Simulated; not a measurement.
AlN (rock salt, Fm-3m) is relaxed with the unnamed program at the PBE level (PAW). What lattice parameters of the conventional cell result?

a = 4.071 Å.

Is it a metal or does it have a gap at this level?

A gap of 4.44 eV, indirect.

This is a known high-pressure phase of the composition, computed here at zero pressure and temperature. The PBE relaxation kept the symmetry of its start; phonons on a q-mesh show no instability. The volume moved by -32 % from the start of the relaxation.

Potentials: the later of the program's two PAW sets.
